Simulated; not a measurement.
FeS2:
Space group Pa-3 (No. 205); a = b = c = 5.403 Å, α = β = γ = 90.00°

```json
[
 {"atom": "Fe", "site": "4a", "symmetry": ".-3.", "x": "0.0000", "y": "0.0000", "z": "0.0000"},
 {"atom": "S", "site": "8c", "symmetry": ".3.", "x": "0.3850", "y": "0.3850", "z": "0.3850"}
]
```

Relaxed with r²SCAN.

Decompose the optical modes at the zone centre into irreducible representations, and say which are infrared and Raman allowed.

Point group m-3: Γ_opt = Ag + 2Au + Eg + 2Eu + 3Tg + 5Tu. Infrared: Tu. Raman: Ag, Eg, Tg.

Assign frequencies (DFPT, r²SCAN (plane waves, PAW); without the LO–TO term).

Au 219, Tu 221, Eu 247, Tu 288, Au 342, Eg 347, Tu 352, Tg 355, Eu 369, Tu 377, Tg 384, Ag 396, Tu 402, Tg 448 cm⁻¹.

The cell was relaxed with r²SCAN under the symmetry of its start; phonons on a q-mesh show no instability. The workflow began spin-polarised and lost its moments.

Potentials: the later of the program's two PAW sets.
